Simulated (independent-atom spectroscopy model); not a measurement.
Simulated ion backscattering from a thin film (Rutherford cross sections with L'Ecuyer screening, mean atomic weights, no energy loss or resonances); ideal resolution, and atoms about as light as the ion give no peak. Conditions: 2 MeV ⁴He ions, scattering angle 170°.

Question: Which composition gives this spectrum?

```csv
energy (keV),relative intensity
1131,4.1
1709,42.0
1819,100.0
```

In this model the signal per atom, relative to the largest, is 0.0413 for the peak at 1131, 0.420 for the peak at 1709, 1.00 for the peak at 1819.

A. ErSi₂Ru₂
B. Er₂Si₅Ru₃
C. ErSiRu
D. Er₂Si₂Ru₃

Answer: C. Assignments: 1131 Si, 1709 Ru, 1819 Er. Intensity over signal per atom gives Si 4.1/0.0413 ≈ 100, Ru 42.0/0.420 ≈ 100, Er 100.0/1.00 ≈ 100, in the ratio 1 : 1 : 1.
